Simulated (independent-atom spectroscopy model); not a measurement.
Simulated: specular X-ray reflectivity by Parratt recursion with Névot-Croce roughness and Henke factors; no beam divergence or background; θ is the grazing angle of incidence, not 2θ. Photon energy 8047.8 eV (λ = 1.5406 Å).

Q: A film of Ir lies on SrTiO₃ (density 5.12 g/cm³, roughness 0.7 nm). What thickness, density and surface roughness give this curve?

```
θ (°)  log₁₀ R
  0.1    -0.01
 0.15    -0.02
  0.2    -0.03
 0.25    -0.04
  0.3    -0.05
 0.35    -0.07
  0.4    -0.09
 0.45    -0.11
  0.5    -0.16
 0.55    -0.23
  0.6    -0.37
 0.65    -0.64
  0.7    -1.12
 0.75    -1.85
  0.8    -1.90
 0.85    -1.64
  0.9    -1.58
 0.95    -1.67
    1    -1.88
 1.05    -2.21
  1.1    -2.69
 1.15    -3.11
  1.2    -2.94
 1.25    -2.72
  1.3    -2.63
 1.35    -2.66
  1.4    -2.78
 1.45    -2.99
  1.5    -3.29
 1.55    -3.66
  1.6    -3.91
 1.65    -3.82
  1.7    -3.67
 1.75    -3.60
  1.8    -3.62
 1.85    -3.72
  1.9    -3.88
 1.95    -4.12
    2    -4.39
 2.05    -4.62
  2.1    -4.67
 2.15    -4.61
  2.2    -4.56
 2.25    -4.57
  2.3    -4.64
 2.35    -4.76
  2.4    -4.94
 2.45    -5.15
  2.5    -5.34
 2.55    -5.47
  2.6    -5.51
 2.65    -5.51
  2.7    -5.53
 2.75    -5.59
  2.8    -5.69
 2.85    -5.82
  2.9    -5.98
 2.95    -6.15
    3    -6.29
 3.05    -6.40
```

A: The curve was made with thickness 8.92 nm, density 21.49 g/cm³ and roughness 0.53 nm. In a fit the fringe spacing fixes the thickness, the fringe contrast, and the critical angle where the film's is the higher one, the density, and the decay at high angle the roughness. Three successive clear minima on this grid, from 1.15° to 2.1°, give λ/(2Δsin θ) ≈ 9.3 nm without a refraction correction.
